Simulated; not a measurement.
**Cm2Se3 (Bi2Te3-type structure)**

Level of theory: DFT, PBE, scalar-relativistic, collinear spin; plane waves to 420 eV with PAW datasets, 6×6×6 k-mesh, Gaussian smearing of 0.05 eV. The datasets are the program's generated set soft_2.

```
Cm Se
1.0
     2.12727    1.22818   10.51778
    -2.12727    1.22818   10.51778
     0.00000   -2.45636   10.51778
Cm Se
2 3
Direct
  0.39347 0.39347 0.39347
  0.60653 0.60653 0.60653
  0.00000 0.00000 0.00000
  0.22964 0.22964 0.22964
  0.77036 0.77036 0.77036
```

The structure was built from a prototype; whether the compound forms in it isn't claimed.

The geometry is fixed. Moments are started on Cm in several ways. Signs follow the order of those atoms. q is the propagation vector of an order in a doubled cell, in units of this cell's reciprocal vectors; doubled cells take an equivalent mesh or are counted from a ferromagnetic run in the same cell, unless said otherwise. Energies count from the first row, the state in which the cell was relaxed.

The starts:
- ferromagnetic
- no spin polarisation
- antiferromagnetic in the cell, signs +-
- antiparallel, q = (0, 0, 1/2), signs ++--
- antiparallel, q = (0, 1/2, 1/2), signs ++--
- antiparallel, q = (1/2, 1/2, 1/2), signs ++--

Task: Which start ends lowest?

Result: Lowest: antiparallel, q = (0, 0, 1/2), signs ++--, though «antiferromagnetic in the cell, signs +-» and «antiparallel, q = (1/2, 1/2, 1/2), signs ++--» and «antiparallel, q = (0, 1/2, 1/2), signs ++--» lie within 0.9 meV/atom, too near to part.

```json
{"start": "ferromagnetic", "largest typed moment (μB)": "7.31", "ΔE (meV/atom)": "0.0", "gap on the mesh (eV)": "1.08", "P (GPa)": "0.0", "final spin moments (μB)": "Cm 6.65"}
{"start": "no spin polarisation", "largest typed moment (μB)": "0.00", "ΔE (meV/atom)": "2125.1", "gap on the mesh (eV)": "metal", "P (GPa)": "-4.9", "final spin moments (μB)": "none"}
{"start": "antiferromagnetic in the cell, signs +-", "largest typed moment (μB)": "7.00", "ΔE (meV/atom)": "-8.5", "gap on the mesh (eV)": "1.76", "P (GPa)": "-0.2", "final spin moments (μB)": "Cm 6.62, -6.62"}
{"start": "antiparallel, q = (0, 0, 1/2), signs ++--", "largest typed moment (μB)": "7.00", "ΔE (meV/atom)": "-9.2", "gap on the mesh (eV)": "1.62", "P (GPa)": "-0.2", "final spin moments (μB)": "Cm 6.61, -6.61"}
{"start": "antiparallel, q = (0, 1/2, 1/2), signs ++--", "largest typed moment (μB)": "7.00", "ΔE (meV/atom)": "-8.3", "gap on the mesh (eV)": "1.53", "P (GPa)": "-0.2", "final spin moments (μB)": "Cm 6.61, -6.61"}
{"start": "antiparallel, q = (1/2, 1/2, 1/2), signs ++--", "largest typed moment (μB)": "7.00", "ΔE (meV/atom)": "-8.5", "gap on the mesh (eV)": "1.75", "P (GPa)": "-0.2", "final spin moments (μB)": "Cm 6.62, -6.62"}
```

The program noted a lower state or an instability beside: ferromagnetic. The lower rows of the table may be what it saw.

The atoms aren't at rest in: no spin polarisation (forces up to 0.49 eV/Å), so relaxing would lower that row.

The row without spin polarisation prices the pairing of the open shell's electrons, not a magnetic ordering energy.

Only orders that fit these small cells were tried, so the real crystal's order may be another.

Hund's first rule gives Cm³⁺ with 7 f electrons 7 unpaired spins, a spin moment of 7 μB; the run has 6.61 μB on Cm (atomic spheres) and 7.21 f electrons on orthogonalised orbitals. The moment is close to the ion's, so in this run the shell is localised and nearly fully polarised.

Semilocal functionals without a U place occupied f levels too high and empty ones too low, so gaps that touch them come out too small. These numbers lack spin–orbit coupling. Site moments are of spin, integrated over atomic spheres. The structure is built of weakly bound layers, and this functional has no dispersion term, so their spacing and all that hangs on it (volume, the soft elastic constants, low modes, dielectric constants) are poorly given.

The state of the open shells isn't shown to be the lowest.

Wall time of the runs, where recorded: PBE single point (6 runs, 5 to 10 atoms), 20 s to 2.7 min each; PBE fixed-volume relaxation (5 atoms), 2.1 min. They ran on 4 threads (processor not recorded). This isn't a like-for-like benchmark. The program was a development build.
